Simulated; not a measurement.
An input:

Input:
```yaml
crystal:
  lattice:
    - [-4.8401754575, 4.8401754575, 1.7481491787]
    - [4.8401754575, -4.8401754575, 1.7481491787]
    - [4.8401754575, 4.8401754575, -1.7481491787]
  atoms:
    - { symbol: Ti, position: [0.0, 0.0, 0.0] }
    - { symbol: Ti, position: [0.3063553861, 0.3720600344, 0.6784154204] }
    - { symbol: Ti, position: [0.6936446139, 0.6279399656, 0.3215845796] }
    - { symbol: Ti, position: [0.3720600344, 0.6936446139, 0.0657046483] }
    - { symbol: Ti, position: [0.6279399656, 0.3063553861, 0.9342953517] }
    - { symbol: Se, position: [0.0581457009, 0.2713036636, 0.3294493645] }
    - { symbol: Se, position: [0.9418542991, 0.7286963364, 0.6705506355] }
    - { symbol: Se, position: [0.2713036636, 0.9418542991, 0.2131579627] }
    - { symbol: Se, position: [0.7286963364, 0.0581457009, 0.7868420373] }
kpoints:
  mp_grid: { grid: [12, 12, 12] }
hamiltonian:
  xc: r2scan
  pseudopotentials: { paw: { folder: ./paw }, kind: paw }
scf:
  occupations: { method: gaussian, width: 0.05 }
relax:
  f_tol: 0.01
  max_steps: 60
  cell: { stress_tol: 0.015 }
output: { eigenvalues: true }
```

Q: How many symmetry operations and irreducible k-points will the run report?

A: 8 operations, 242 of 1728 k-points.

Q: With a cutoff of 500 eV, how many plane waves at Γ?

A: 4143.

It took very roughly 25 core-minutes on shared server cores.

Space group I4/m. The first step of the workflow began from a Materials Project structure, measured or hypothetical; the Crystallography Open Database copy checked does not list it. Whether it is the stable phase at ambient conditions was not checked. Symmetry was held in the r²SCAN relaxation; whether a distortion lowers the energy is not shown. The run is not spin-polarised.

Potentials: the earlier of the program's two PAW sets. The files were generated under PBE; for other functionals the program regenerates the frozen cores, and for LDA and PBEsol the local potential too.

The program is a plane-wave DFT code.
